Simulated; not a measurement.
Li:
```cif
data_Li
_chemical_formula_sum 'Li1'
_space_group_name_H-M_alt 'P 1'
_space_group_IT_number 1
_cell_length_a 2.99360
_cell_length_b 2.99360
_cell_length_c 2.99360
_cell_angle_alpha 60.000
_cell_angle_beta 60.000
_cell_angle_gamma 60.000
loop_
_space_group_symop_operation_xyz
  'x, y, z'
loop_
_atom_site_label
_atom_site_type_symbol
_atom_site_fract_x
_atom_site_fract_y
_atom_site_fract_z
_atom_site_occupancy
Li1 Li 0.00000 0.00000 0.00000 1
```

Relaxed with LDA (plane waves, PAW). Indices refer to the conventional cell of Fm-3m, a = b = c = 4.234 Å, α = β = γ = 90.00°.

Question: Simulate the powder diffraction pattern (Fe Kα, λ = 1.93735 Å; lines above 1 %) up to 2θ = 90°.

Answer: Simulated powder pattern, Fe Kα, λ = 1.93735 Å (kinematic, ideal powder, no thermal factors, no anomalous dispersion; the 30 strongest lines at most, above 1 %, up to 2θ = 90°):

```json
[
 {"2θ (°)": "46.69", "d (Å)": "2.444", "I/Imax (%)": "100", "hkl": "(111)"},
 {"2θ (°)": "54.47", "d (Å)": "2.117", "I/Imax (%)": "48", "hkl": "(200)"},
 {"2θ (°)": "80.66", "d (Å)": "1.497", "I/Imax (%)": "32", "hkl": "(220)"}
]
```

The workflow started from a Materials Project entry (that database holds measured and hypothetical structures alike); the Crystallography Open Database files this formula in space group No. 225, but the cells were not matched. It is not the phase usual at ambient conditions (space group No. 229). The LDA relaxation kept the symmetry of its start; phonons on a q-mesh show no instability.

Potentials: the later of the program's two PAW sets.
